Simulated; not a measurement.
# How far is this B₃As from the hull?

All numbers below come from DFT PBE, scalar-relativistic, plane waves, PAW. All cells share a 420 eV cutoff and Γ-centred k meshes spaced at most about 0.3 Å⁻¹ (about 0.25 or finer for metals, 2π included). No spin polarisation.

Formation energies are uncorrected and refer to the elements' standard structures at the same level.

All energies are static (0 K, no zero-point motion). The reference form of As is held partly by dispersion forces, which this level lacks.

The competitors are the elements and 2 reference phases of this chemical system (from databases or known types: B6As, BAs), relaxed at the same level; other known phases may be missing.

The candidate was reached from: a relaxed cell, shaken at random and relaxed again.

```cif
data_structure
_symmetry_space_group_name_H-M 'Cm'
_symmetry_Int_Tables_number 8
_cell_length_a 9.3856
_cell_length_b 3.5379
_cell_length_c 6.3348
_cell_angle_alpha 90.000
_cell_angle_beta 112.853
_cell_angle_gamma 90.000
_cell_volume 193.84
loop_
_atom_site_label
_atom_site_type_symbol
_atom_site_symmetry_multiplicity
_atom_site_Wyckoff_symbol
_atom_site_fract_x
_atom_site_fract_y
_atom_site_fract_z
_atom_site_occupancy
B1 B 4 b 0.56538 0.74394 0.24372 1
B2 B 4 b 0.53470 0.75102 0.76301 1
B3 B 2 a 0.90445 0.00000 0.05860 1
B4 B 2 a 0.88187 0.00000 0.78609 1
As1 As 2 a 0.65349 0.00000 0.56873 1
As2 As 2 a 0.69291 0.00000 0.07286 1
```

Task: Where does it stand against these competitors?

Result: Not stable. Its formation energy is 0.615 eV/atom. The lowest competing mixture at this composition is this:

```tsv
phase	space group	source	share of atoms	ΔE_f (eV/atom)
As	-	element	0.1250	-0.0005
B6As	R-3m (No. 166)	Materials Project	0.8750	-0.174
```

The lowest database cell of As (-0.0005) lies slightly below the reference, hence the non-zero entry.

The mixture lies at -0.152 eV/atom, and the candidate lies 0.77 eV/atom above it. The candidate matches no cell in the subsets of the Crystallography Open Database and the Materials Project at hand. A phase this far over the hull is unlikely to be made. It holds B–B chains (shortest 1.66 Å).
